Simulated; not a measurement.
Two states of GdSbAu

```
Gd Au Sb
1.0
     4.60086    0.00000    0.00000
    -2.30043    3.98446    0.00000
     0.00000    0.00000    8.26232
Gd Au Sb
2 2 2
Direct
  0.00000 0.00000 0.25000
  0.00000 0.00000 0.75000
  0.33330 0.66670 0.04400
  0.66660 0.33330 0.54400
  0.33330 0.66670 0.48000
  0.66660 0.33330 0.98000
```

Level: PBE, with U = 7.71 eV and J = 0.69 eV on Gd f (all-electron-ortho-atomic projectors); 420 eV; 6×6×3 Γ-centred mesh; gaussian occupations (width 0.2137 eV); the program, fixed geometry.

State A: Gd1 up, Gd2 up (collinear spin). State B: Gd1 up, Gd2 down (collinear spin).

Compare the two self-consistent states.

State A is lower by 8.5 meV an atom at zero smearing; in free energy at this smearing B lies +7.1 meV an atom from A. So small a gap isn't resolved on this mesh where a state is a metal.

| state | free energy (meV/atom) | largest moment in a small sphere (μB) | net moment (μB/cell) | gap on mesh (eV) | pressure (GPa) | largest force (eV/Å) |
| --- | --- | --- | --- | --- | --- | --- |
| A | 0.0 | 7.21 | 14.95 | metal | 0.3 | 0.19 |
| B | 7.1 | 7.14 | 0.00 | metal | 0.2 | 0.27 |

Origin: a known structure type with other elements, at an estimated volume, so it need not be a known compound. Caveats: wide smearing.

Of two timed runs behind this (inputs of 6 atoms), the shorter took 2.3 min of wall time and the longer 2.4 min, on one thread (processor not recorded). The program was a development build.
